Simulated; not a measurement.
GaAs (zinc blende, space group No. 216), a = 5.603 Å, b = 5.603 Å, c = 5.603 Å, α = 90.00°, β = 90.00°, γ = 90.00°; the cell used has 2 atoms.

Relaxed with LDA.

**Question.** Decompose the optical modes at the zone centre into irreducible representations, and say which are infrared and Raman allowed.

**Answer.** Point group -43m: Γ_opt = T2. Infrared: T2. Raman: T2.

**Question.** Assign frequencies (DFPT, LDA in a plane-wave PAW code; without the LO–TO term).

**Answer.** T2 269 cm⁻¹.

Space group F-43m (zinc blende). The LDA relaxation kept the symmetry of its start.

Potentials: the earlier of the program's two PAW sets. The files were generated under PBE; for other functionals the program regenerates the frozen cores, and for LDA and PBEsol the local potential too.
